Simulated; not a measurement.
W$_{2}$CO$_{2}$:
```xyz
5
Lattice="2.8798 0.0000 0.0000 -1.4399 2.4940 0.0000 0.0000 0.0000 37.0000" Properties=species:S:1:pos:R:3 pbc="T T F"
O      0.0000     0.0000    15.8735
W      1.4399     0.8313    17.1025
C      0.0000     0.0000    18.5000
W      0.0000     1.6627    19.8975
O      0.0000     0.0000    21.1265
```
Free-standing layer in the xy plane with vacuum along z and no interaction between images.

Relaxed with PBE. Special points in fractions of this cell's reciprocal vectors: Γ (0.000, 0.000, 0.000); M (0.500, 0.000, 0.000); K (0.333, 0.333, 0.000).

Question: List the band energies nearest the Fermi level at these points for PBE with spin–orbit coupling (plane waves, PAW).

Answer: In eV from the Fermi level; about four levels below and three above (degenerate sets whole), none deeper than 8.9 eV; points with the same levels are listed once.

| k | below | above |
|---|---|---|
| Γ | -0.49 -0.49 -0.13 -0.13 | 0.16 0.16 1.30 1.30 |
| M | -1.81 -1.81 -0.10 -0.10 | 2.64 2.64 3.04 3.04 |
| K | -0.84 -0.84 -0.44 -0.44 | 1.98 1.98 2.00 2.00 |

Space group P-3m1 (M2XT2 MXene (hcp sites)-type). The layer was typed in or built on a layer type; whether it exists free-standing was not checked. The PBE relaxation kept the symmetry of its start; whether a distortion lowers the energy is not shown. The run is not spin-polarised. No Hubbard U is applied.

Potentials: the later of the program's two PAW sets.
